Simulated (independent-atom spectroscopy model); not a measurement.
## Data sheet for CeGa₆Pd from an independent-atom model

Density 7.48 g/cm³ (from a DFT-relaxed cell); formula mass 665 g/mol; mass fractions Ce 21.1 %, Ga 62.9 %, Pd 16.0 %.

**X-ray optical constants.** Calculated from Henke scattering factors for independent atoms, n = 1 − δ + iβ; rough below about 100 eV and near edges. The attenuation length counts photoabsorption alone, and no critical angle is given where β exceeds 0.3 δ.

```
hν (eV)           δ          β  attenuation length (μm)  critical angle (°)
    119  -9.340e-04  4.080e-02                   0.0203                   –
    345   5.847e-03  3.111e-03                   0.0919                   –
  929.7   9.129e-04  4.367e-04                    0.243                   –
 1253.6   6.053e-04  3.912e-04                    0.201                   –
 1486.7   5.241e-04  2.424e-04                    0.274                   –
 2984.3   1.447e-04  2.114e-05                     1.56               0.975
   4720   5.877e-05  5.645e-06                     3.70               0.621
 6403.8   3.159e-05  2.923e-06                     5.27               0.455
   9680   1.373e-05  6.895e-07                     14.8               0.300
12398.4   8.682e-06  7.414e-07                     10.7               0.239
```

The total electron density is 1.96 per Å³.

**Photoelectron survey.** Simulated survey. Each area is atoms × Dirac-Hartree-Slater cross section × dipole angular factor (unpolarised light) × TPP-2M mean free path, with flat transmission and tabulated elemental binding energies, so there are no chemical shifts. The TPP-2M gap parameter is set to 0, which shortens the paths if the solid is an insulator. Listed are full shells bound by more than 14 eV, with kinetic energy above 150 eV and area above 1 % of the strongest (a doublet is listed only if both partners pass the cuts on binding and kinetic energy, and then whole if its stronger partner passes 1 %); Auger lines and the 2s levels of N, O and F are left out, and shallow levels are bands in real solids.

Conditions: photon energy 1253.6 eV, 54.7° between source and analyser.

Peaks as binding energy (eV) (assignment, relative intensity): 17.0 (Ce 5p3/2, 3.3), 18.7 (Ga 3d, 59.7), 19.8 (Ce 5p1/2, 1.6), 37.8 (Ce 5s, 1.7), 50.9 (Pd 4p3/2, 8.7), 55.7 (Pd 4p1/2, 4.4), 87.1 (Pd 4s, 4.0), 100.0 (Ga 3p3/2, 92.0), 103.5 (Ga 3p1/2, 47.5), 109.0 (Ce 4d, 50.7), 159.5 (Ga 3s, 43.9), 206.5 (Ce 4p3/2, 18.4), 223.2 (Ce 4p1/2, 8.6), 291.0 (Ce 4s, 7.0), 335.2 (Pd 3d5/2, 63.4), 340.5 (Pd 3d3/2, 43.4), 532.3 (Pd 3p3/2, 36.3), 559.9 (Pd 3p1/2, 17.4), 671.6 (Pd 3s, 11.3), 883.8 (Ce 3d5/2, 100.0), 902.4 (Ce 3d3/2, 66.4).

**Photon attenuation.** Computed as the mass-weighted sum of elemental attenuation coefficients from the Elam tables.

```
hν (keV)  μ/ρ (cm²/g)  half-value layer (mm)  photo (%)  coherent (%)  incoherent (%)
   8.048        148.2                0.00625       98.2           1.7             0.0
      10        83.16                 0.0111       97.5           2.4             0.1
      20        34.42                 0.0269       97.1           2.6             0.3
    26.7        21.84                 0.0424       96.7           2.8             0.5
      30        15.96                 0.0580       96.1           3.2             0.7
    34.9        10.58                 0.0876       95.1           3.8             1.1
     175       0.3056                   3.03       56.8           8.4            34.9
     300       0.1377                   6.73       27.2           6.7            66.0
     356       0.1158                   8.00       20.3           5.7            74.0
   661.7      0.07379                   12.6        6.7           2.7            90.7
```
